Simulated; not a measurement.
MgSe (zinc blende), relaxed and computed with several functionals (plane waves, PAW).

```csv
functional,a (Å),gap (eV),B₀ by P(V) fit (GPa)
PBEsol,5.937,2.52,47.5
r²SCAN,5.947,3.33,49.6
PBE,___,___,___
HSE06,5.954,3.60,48.9
```

Q: Complete the blanks.

A: 
- PBE, a (Å): 5.995
- PBE, gap (eV): 2.54
- PBE, B₀ by P(V) fit (GPa): 44.9

Standing as an ambient phase not checked: MgSe, zinc blende. All cells were relaxed under the symmetry of their starts (and spin orders); stability against distortions was not tested throughout. Spin–orbit coupling is left out wherever it is not named.

Potentials: the later of the program's two PAW sets.

The program is a plane-wave DFT code.
